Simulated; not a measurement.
# Two-dimensional CrS$_{3}$Si, first-principles data

CrS₃Si:
```xyz
10
Lattice="5.8945 0.0000 0.0000 -2.9473 5.1048 0.0000 0.0000 0.0000 33.0000" Properties=species:S:1:pos:R:3 pbc="T T F"
Si     0.0000     0.0000    17.6071
Si     0.0000     0.0000    15.3929
Cr     0.0000     3.4032    16.5000
S      1.0536     1.8249    14.9403
S     -1.8936     3.2799    14.9403
S      0.8400     5.1048    14.9403
Cr     2.9473     1.7016    16.5000
S      1.8936     3.2799    18.0597
S     -1.0536     1.8249    18.0597
S     -0.8400     5.1048    18.0597
```
The run is spin-polarised; directions of the spins, atom by atom: 0 0 ↑ 0 0 0 ↓ 0 0 0.
Free-standing layer in the xy plane with vacuum along z and no interaction between images.

Method: plane-wave PAW PBE. Lattice and atoms are relaxed at this level; other levels are named.

Structure:

```yaml
In-plane lattice: a = 5.895 Å
distance_between_the_outermost_nuclei: 3.12 Å
```

Electronic structure:

```yaml
band_gap: "1.57 eV (nearly direct: the direct gap is 1.59 eV)"
valence_band_maximum: at K
conduction_band_minimum: on the K–Γ line, 44 % of the way from K
Ionisation potential (Kohn–Sham): 6.05 eV
Electron affinity (Kohn–Sham): 4.47 eV
Hole effective mass, in the valley at K: 1.3 mₑ
```

Magnetism:

```yaml
magnetic_order: antiferromagnetic
net_moment: 0.00 μB per atom
```

Space group P-31m (CrSiTe3-type). The layer was typed in or built on a layer type; whether it exists free-standing was not checked. The PBE relaxation kept the symmetry of its start, as lowered by the spin order; whether a distortion lowers the energy is not shown. Spin order of the final state: antiferromagnetic, chosen from 4 collinear starts compared on coarse meshes (ties went to the first, and starts can fall back to one state), not a proven ground state. No Hubbard U is applied. Point labels and valley counts follow the cell and symmetry of the run, lower than the named group.

Potentials: the later of the program's two PAW sets.
